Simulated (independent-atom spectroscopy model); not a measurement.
Simulated: specular X-ray reflectivity by Parratt recursion with Névot-Croce roughness and Henke factors; no beam divergence or background; θ is the grazing angle of incidence, not 2θ. Photon energy 10000 eV (λ = 1.2398 Å).

**Question.** A film of Ni lies on Si (density 2.33 g/cm³, roughness 0.62 nm). What thickness, density and surface roughness give this curve?

```tsv
θ (°)	log₁₀ R
0.1	-0.03
0.15	-0.05
0.2	-0.07
0.25	-0.12
0.3	-0.20
0.35	-0.43
0.4	-1.06
0.45	-2.04
0.5	-1.57
0.55	-1.61
0.6	-2.02
0.65	-2.94
0.7	-2.90
0.75	-2.49
0.8	-2.52
0.85	-2.85
0.9	-3.61
0.95	-3.97
1	-3.38
1.05	-3.27
1.1	-3.46
1.15	-3.97
1.2	-5.01
1.25	-4.36
1.3	-4.05
1.35	-4.08
1.4	-4.39
1.45	-5.12
1.5	-5.64
1.55	-4.95
1.6	-4.79
1.65	-4.93
1.7	-5.36
1.75	-6.34
1.8	-6.11
1.85	-5.65
1.9	-5.61
1.95	-5.85
2	-6.41
2.05	-7.49
2.1	-6.74
2.15	-6.45
2.2	-6.51
2.25	-6.83
2.3	-7.56
2.35	-8.23
2.4	-7.50
2.45	-7.35
2.5	-7.49
2.55	-7.91
```

**Answer.** The curve was made with thickness 12.3 nm, density 8.81 g/cm³ and roughness 0.62 nm. In a fit the fringe spacing fixes the thickness, the fringe contrast, and the critical angle where the film's is the higher one, the density, and the decay at high angle the roughness. Three successive clear minima on this grid, from 1.75° to 2.35°, give λ/(2Δsin θ) ≈ 12 nm without a refraction correction.
